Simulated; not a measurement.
TiGe2:
```
TiGe2
1.0
    0.00000     4.31198     4.37040
    2.51880     0.00000     4.37040
    2.51880     4.31198     0.00000
Ti Ge
2 4
Direct
  0.75000   0.75000   0.75000
  0.50000   0.50000   0.50000
  0.08129   0.41871   0.08129
  0.41871   0.08129   0.41871
  0.16871   0.83129   0.16871
  0.83129   0.16871   0.83129
```

Relaxed with plane-wave PAW r²SCAN. Indices refer to the conventional cell of Fddd, a = 5.038 Å, b = 8.624 Å, c = 8.741 Å, α = 90.00°, β = 90.00°, γ = 90.00°.

Task: Simulate the powder diffraction pattern (Cu Kα, λ = 1.54184 Å; lines above 1 %) up to 2θ = 90°.

Result: Simulated powder pattern, Cu Kα, λ = 1.54184 Å (kinematic, ideal powder, no thermal factors, no anomalous dispersion; the 30 strongest lines at most, above 1 %, up to 2θ = 90°):

```json
[
 {"2θ (°)": "22.84", "d (Å)": "3.894", "I/Imax (%)": "5.8", "hkl": "(111)"},
 {"2θ (°)": "29.09", "d (Å)": "3.069", "I/Imax (%)": "4.7", "hkl": "(022)"},
 {"2θ (°)": "37.14", "d (Å)": "2.421", "I/Imax (%)": "1.8", "hkl": "(113)"},
 {"2θ (°)": "37.46", "d (Å)": "2.401", "I/Imax (%)": "100", "hkl": "(131)"},
 {"2θ (°)": "41.32", "d (Å)": "2.185", "I/Imax (%)": "38", "hkl": "(004)"},
 {"2θ (°)": "41.37", "d (Å)": "2.182", "I/Imax (%)": "75", "hkl": "(202)"},
 {"2θ (°)": "41.52", "d (Å)": "2.175", "I/Imax (%)": "2.0", "hkl": "(220)"},
 {"2θ (°)": "47.99", "d (Å)": "1.896", "I/Imax (%)": "48", "hkl": "(133)"},
 {"2θ (°)": "57.45", "d (Å)": "1.604", "I/Imax (%)": "1.1", "hkl": "(151)"},
 {"2θ (°)": "60.01", "d (Å)": "1.542", "I/Imax (%)": "1.5", "hkl": "(224)"},
 {"2θ (°)": "65.14", "d (Å)": "1.432", "I/Imax (%)": "19", "hkl": "(135)"},
 {"2θ (°)": "65.22", "d (Å)": "1.430", "I/Imax (%)": "18", "hkl": "(331)"},
 {"2θ (°)": "68.75", "d (Å)": "1.365", "I/Imax (%)": "16", "hkl": "(062)"},
 {"2θ (°)": "72.87", "d (Å)": "1.298", "I/Imax (%)": "13", "hkl": "(333)"},
 {"2θ (°)": "75.37", "d (Å)": "1.261", "I/Imax (%)": "12", "hkl": "(206)"},
 {"2θ (°)": "75.49", "d (Å)": "1.259", "I/Imax (%)": "5.9", "hkl": "(400)"},
 {"2θ (°)": "76.27", "d (Å)": "1.248", "I/Imax (%)": "11", "hkl": "(260)"},
 {"2θ (°)": "87.31", "d (Å)": "1.117", "I/Imax (%)": "8.1", "hkl": "(137)"},
 {"2θ (°)": "87.38", "d (Å)": "1.116", "I/Imax (%)": "8.1", "hkl": "(335)"},
 {"2θ (°)": "89.75", "d (Å)": "1.093", "I/Imax (%)": "3.8", "hkl": "(008)"},
 {"2θ (°)": "89.90", "d (Å)": "1.091", "I/Imax (%)": "7.6", "hkl": "(404)"}
]
```

The workflow started from a Materials Project entry (that database holds measured and hypothetical structures alike); the Crystallography Open Database files this formula in space group No. 70, but the cells were not matched. Whether it is the stable phase at ambient conditions was not checked. The cell was relaxed with r²SCAN under the symmetry of its start; whether a distortion lowers the energy is not shown. The run is not spin-polarised.

Potentials: the later of the program's two PAW sets.
